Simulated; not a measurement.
Ta₂F₂N:
```xyz
5
Lattice="2.8702 0.0000 0.0000 -1.4351 2.4856 0.0000 0.0000 0.0000 38.0000" Properties=species:S:1:pos:R:3 pbc="T T F"
F      0.0000     1.6571    15.9991
Ta     1.4351     0.8285    17.5309
N      0.0000     0.0000    19.0000
Ta     0.0000     1.6571    20.4691
F      1.4351     0.8285    22.0009
```
Free-standing layer in the xy plane with vacuum along z and no interaction between images.

Relaxed with PBE.

**Question.** Tabulate the total density of states from PBE (plane waves, PAW).

**Answer.** States/eV per cell of 5 atoms, means over 0.25 eV bins, energy of the bin centre from the Fermi level.

```tsv
E (eV)	total
-7.85	6.84
-7.60	8.44
-7.35	3.29
-7.10	4.93
-6.85	9.12
-6.60	5.49
-6.35	2.66
-6.10	6.15
-5.85	1.65
-5.60	0.98
-5.35	0.97
-5.10	1.00
-4.85	1.09
-4.60	1.36
-4.35	1.31
-4.10	1.33
-3.85	0.78
-3.60	0.54
-3.35	0.82
-3.10	1.01
-2.85	1.33
-2.60	0.93
-2.35	0.69
-2.10	0.55
-1.85	0.78
-1.60	1.89
-1.35	2.52
-1.10	2.12
-0.85	1.23
-0.60	1.40
-0.35	1.46
-0.10	2.46
0.15	2.28
0.40	1.79
0.65	1.75
0.90	1.38
1.15	1.60
1.40	1.38
1.65	1.27
1.90	2.11
2.15	2.37
2.40	3.76
2.65	6.10
2.90	4.48
3.15	3.89
3.40	2.76
3.65	3.50
3.90	3.93
4.15	2.92
4.40	4.04
4.65	1.93
```

Space group P-3m1 (M2XT2 MXene (fcc sites)-type). The layer was typed in or built on a layer type; whether it exists free-standing was not checked. The cell was relaxed with PBE under the symmetry of its start; its stability against distortions is not shown here. The workflow began spin-polarised and lost its moments. Scalar-relativistic: spin–orbit coupling is off unless named, which matters more the heavier the elements.

Potentials: the later of the program's two PAW sets.
